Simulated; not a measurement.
Hf2CH2O2:
```yaml
crystal:
  lattice:
    - [3.26293, 0.00000, 0.00000]
    - [-1.63147, 2.82578, 0.00000]
    - [0.00000, 0.00000, 40.00000]
  atoms:
    - { symbol: H, position: [0.33333, 0.66667, 0.41218] }
    - { symbol: O, position: [0.33333, 0.66667, 0.43633] }
    - { symbol: Hf, position: [0.66667, 0.33333, 0.46984] }
    - { symbol: C, position: [0.00000, 0.00000, 0.50000] }
    - { symbol: Hf, position: [0.33333, 0.66667, 0.53016] }
    - { symbol: O, position: [0.66667, 0.33333, 0.56367] }
    - { symbol: H, position: [0.66667, 0.33333, 0.58782] }
```
Free-standing layer in the xy plane with vacuum along z and no interaction between images.

Relaxed with r²SCAN+D4.

Question: All from r²SCAN+D4 (plane waves, PAW), unless another level is named. Give the electronic character.

Answer: metallic.

Question: What about the work function?

Answer: 2.38 eV.

Question: Next, the gap with spin–orbit coupling?

Answer: none.

Space group P-3m1 (M2XT2 MXene (fcc sites)-type). The layer was typed in or built on a layer type; whether it exists free-standing was not checked. Symmetry was held in the r²SCAN+D4 relaxation; whether a distortion lowers the energy is not shown. No spin polarisation was allowed. Spin–orbit coupling is left out wherever it is not named.

Potentials: the later of the program's two PAW sets.
